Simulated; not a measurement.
A run. Input:

Input:
```yaml
crystal:
  lattice:
    - [0.0, 2.6990308151, 2.6990308151]
    - [2.6990308151, 0.0, 2.6990308151]
    - [2.6990308151, 2.6990308151, 0.0]
  atoms:
    - { symbol: Ce, position: [0.0, 0.0, 0.0] }
    - { symbol: O, position: [0.25, 0.25, 0.25] }
    - { symbol: O, position: [0.75, 0.75, 0.75] }
kpoints:
  mp_grid: { grid: [9, 9, 9] }
hamiltonian:
  xc: pbesol
  pseudopotentials: { kind: paw }
scf:
  occupations: { method: fixed }
elastic: { mode: relaxed_ion, stencil: two_point, amplitude: 0.005, f_tol: 0.0005 }
```

Output (shortened):

```
Pseudopotential: Ce, paw, valence charge 12
Pseudopotential: O, paw, valence charge 6
Functional definition: PBEsol
Crystal: 3 atoms, lattice volume = 39.324 Å³
Basis set: ecut = 420 eV, 749 PW (Γ), exchange–correlation on 54×54×54 points (8 copies of the dense FFT grid, shifted against one another)
Bands: 16, of which v1, the nominal top of the filled ones, is band 12 counted from 1 (11 counted from 0)
Symmetry: 48 space group operations
Space group: Fm-3m (ITA 225), of the structure as read, at distance tolerance 3.4e-5 Å
k-points: 35 of 729
SCF 1 converged in 13 iterations: F = -7611.925227 eV  dr2 = 4.65e-14
Crystal: 3 atoms, lattice volume = 39.127 Å³
Symmetry: 16 space group operations
k-points: 75 of 729
SCF 2 converged in 10 iterations: F = -7611.924072 eV  dr2 = 4.83e-15
Crystal: 3 atoms, lattice volume = 39.520 Å³
SCF 3 converged in 8 iterations: F = -7611.924126 eV  dr2 = 1.27e-15
Crystal: 3 atoms, lattice volume = 39.323 Å³
Symmetry: 8 space group operations
k-points: 125 of 729
SCF 4 converged in 11 iterations: F = -7611.925001 eV  dr2 = 3.11e-15
relax step   1: F+E_penalty+E_count = -7611.92500085 eV  Δ(F+E_penalty+E_count) = +0.000e0 eV  max|allowed force component| = 8.572e-3 eV/Å  Δτ_max = 0.0000 Å  (11 SCF iters, accepted)
Crystal: 3 atoms, lattice volume = 39.323 Å³
SCF 5 converged in 8 iterations: F = -7611.925007 eV  dr2 = 6.13e-14
relax step   2: F+E_penalty+E_count = -7611.92500712 eV  Δ(F+E_penalty+E_count) = -6.272e-6 eV  max|allowed force component| = 1.954e-3 eV/Å  Δτ_max = 0.0009 Å  (8 SCF iters, accepted)
Crystal: 3 atoms, lattice volume = 39.323 Å³
SCF 6 converged in 7 iterations: F = -7611.925007 eV  dr2 = 4.00e-14
relax step   3: F+E_penalty+E_count = -7611.92500747 eV  Δ(F+E_penalty+E_count) = -3.437e-7 eV  max|allowed force component| = 5.987e-8 eV/Å  Δτ_max = 0.0002 Å  (7 SCF iters, accepted)
Crystal: 3 atoms, lattice volume = 39.323 Å³
SCF 7 converged in 10 iterations: F = -7611.925007 eV  dr2 = 2.52e-17
Crystal: 3 atoms, lattice volume = 39.323 Å³
SCF 8 converged in 11 iterations: F = -7611.925001 eV  dr2 = 3.14e-15
relax step   1: F+E_penalty+E_count = -7611.92500085 eV  Δ(F+E_penalty+E_count) = +0.000e0 eV  max|allowed force component| = 8.572e-3 eV/Å  Δτ_max = 0.0000 Å  (11 SCF iters, accepted)
Crystal: 3 atoms, lattice volume = 39.323 Å³
SCF 9 converged in 8 iterations: F = -7611.925007 eV  dr2 = 1.39e-14
relax step   2: F+E_penalty+E_count = -7611.92500747 eV  Δ(F+E_penalty+E_count) = -6.616e-6 eV  max|allowed force component| = 2.287e-7 eV/Å  Δτ_max = 0.0008 Å  (8 SCF iters, accepted)
Crystal: 3 atoms, lattice volume = 39.323 Å³
SCF 10 converged in 9 iterations: F = -7611.925007 eV  dr2 = 6.62e-14
SCF converged after 13 iterations
Free energy (F): -7611.925227 eV
Harris-Foulkes:  -7611.925227 eV  (|F-HF|=3.64e-12)
Internal energy: -7611.925227 eV  (E = F + TS)
E sigma→0 (E₀):  -7611.925227 eV
Fermi energy:    11.133861 eV
--- Per-component energies (eV) ---
  E_band       = 30.616827
  E_kinetic    = 738.635167
  E_local      = -913.154629  (includes V_loc(G=0)·N_el)
  E_nonlocal   = 34.088076
  E_hartree    = 323.369245
  E_xc         = -376.273956
  E_vxc        = -445.381788  (∫ρ·V_xc dr)
  E_paw        = -5685.313173  (= ΣΔE_a)
  E_vpaw       = -30.313320  (= ΣTr[D̂ρ^β])
  E_aug_tail   = 0.004833  (compensation charges beyond the density's cutoff)
  E_ewald      = -1733.577662
  E_core_change = 0.296871  (= ΣΔE_core)
  E_smearing   =  0.000000  (= −TS)
  E_closure    =  0.000000  (closes the sum)
  Σ components = -7611.925227   (vs F -7611.925227, Δ=0.00e0)
--- Forces (eV/Å), atoms counted from 1 ---
  atom   1  Ce     0.00000000     0.00000000     0.00000000
  atom   2  O      0.00000000     0.00000000     0.00000000
  atom   3  O      0.00000000     0.00000000     0.00000000
  max |Σ_I F_I| component: 1.85e-17 eV/Å
--- Stress (GPa, compression-positive) ---
       -0.003605       0.000000       0.000000
        0.000000      -0.003605       0.000000
        0.000000       0.000000      -0.003605
  P = ⅓ Tr σ = -0.0036 GPa (-0.036 kbar)
--- Band table (eV; the first three rows and the last of 35) ---
  k-point 0: bands = ["-21.1988", "-5.0943", "-4.1230", "-3.4057", "-3.4057", "-3.4057", "7.1990", "7.1990", "7.1990", "10.5388", "10.5388", "10.5388", "13.5087", "13.5087", "13.5087", "13.7873"]
  k-point 1: bands = ["-21.1735", "-5.5609", "-4.2257", "-3.4372", "-3.4372", "-2.9237", "7.3171", "7.3171", "7.5246", "10.4196", "10.4907", "10.4907", "13.4959", "13.4959", "13.5098", "13.8026"]
  k-point 2: bands = ["-21.1084", "-6.3144", "-4.4965", "-3.5148", "-3.5148", "-2.0882", "7.6070", "7.6070", "8.3316", "10.1857", "10.3924", "10.3924", "13.4544", "13.4544", "13.5128", "13.7718"]
  k-point 34: bands = ["-20.9044", "-6.9885", "-6.5963", "-4.0364", "-1.8845", "-1.3344", "8.1475", "8.8772", "9.7829", "10.1213", "10.3625", "10.6978", "13.2538", "13.3856", "13.3860", "13.5908"]
--- Elastic constants: 2 strain directions × 2 members + reference (group order 48) ---
  dense FFT box of the reference and of every strained cell: 27×27×27
  strains applied: 11, 23; error gains: componentwise 1.00 (the most a stress slope's error grows in a printed constant), spectral 1.73 (1 for all six strains …
  C = ∂σ_k/∂η_j (tension-positive GPa; Voigt order 11 22 33 23 13 12):
       358.430    109.331    109.331      0.000      0.000      0.000
       109.331    358.430    109.331      0.000      0.000      0.000
       109.331    109.331    358.430      0.000      0.000      0.000
         0.000      0.000      0.000     59.217      0.000      0.000
         0.000      0.000      0.000      0.000     59.217      0.000
         0.000      0.000      0.000      0.000      0.000     59.217
  reference stress σ⁰ (GPa):      0.004      0.004      0.004      0.000      0.000      0.000
  moduli (Voigt/Reuss/Hill, GPa): K = 192.36/192.36/192.36   G = 85.35/74.94/80.15   E = 211.12   ν = 0.317
  mechanically stable: yes (min eigenvalue of sym C = 59.22 GPa)
  strain η (Voigt 11):  stress-route row diagonal C_11 = 358.43 GPa, energy-path curvature d²(F+E_count+ΔE)/dδ²/Ω₀ = 358.54 GPa
         δ    σ_11 (GPa)             F (eV)   n_scf  n_hpsi   n_pw
    -5.000e-3      -1.8069       -7611.9240717      10   38950    775   relax 0 steps, max|allowed force component| 1.16e-16 eV/Å
     5.000e-3       1.7774       -7611.9241260       8   28805    785   relax 0 steps, max|allowed force component| 1.06e-16 eV/Å
  strain η (Voigt 23):  stress-route row diagonal C_44 = 59.22 GPa, energy-path curvature d²(F+E_count+ΔE)/dδ²/Ω₀ = 59.45 GPa
         δ    σ_23 (GPa)             F (eV)   n_scf  n_hpsi   n_pw
    -5.000e-3      -0.2961       -7611.9250075      10   45694    781   relax 3 steps, max|allowed force component| 5.99e-8 eV/Å
     5.000e-3       0.2961       -7611.9250075       9   44527    781   relax 2 steps, max|allowed force component| 2.29e-7 eV/Å
```

Cost: roughly 50 core-seconds on shared cores.

The PBEsol relaxation kept the symmetry of its start; phonons on a q-mesh show no instability. The run is not spin-polarised. The 4f shell is in the valence. No Hubbard U is applied. Spin–orbit coupling is left out wherever it is not named.

Potentials: the later of the program's two PAW sets.

The program is a plane-wave DFT code.
